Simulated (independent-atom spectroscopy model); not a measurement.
**Angle-resolved photoemission from 1 nm Si on MgO**

Simulated: angle-resolved photoelectron peak ratio of a uniform film on a substrate, with effective attenuation lengths from TPP-2M inelastic mean free paths (nominal band gaps) corrected for elastic scattering by the single-scattering albedo, Dirac-Hartree-Slater cross sections, magic-angle geometry in the dipole approximation. Angles are from the surface normal. Film Si (2.12 g/cm³) on MgO (3.58 g/cm³), photon energy 9251.7 eV, peaks Si 1s (film) and Mg 1s (substrate).

Attenuation lengths: 12.4 nm for the film peak in the film, 13.2 nm for the substrate peak in the film and 12.8 nm in the substrate.

The ratio is R = R∞·[1 − exp(−d/(L_f cos θ))]/exp(−d/(L_s cos θ)), with L_f and L_s the first two lengths and R∞ = 1.533 the ratio of the bulk signals, which holds the third.

```csv
emission angle (°),film/substrate ratio
0,0.128
10,0.130
20,0.136
30,0.148
40,0.169
45,0.183
50,0.203
55,0.229
```
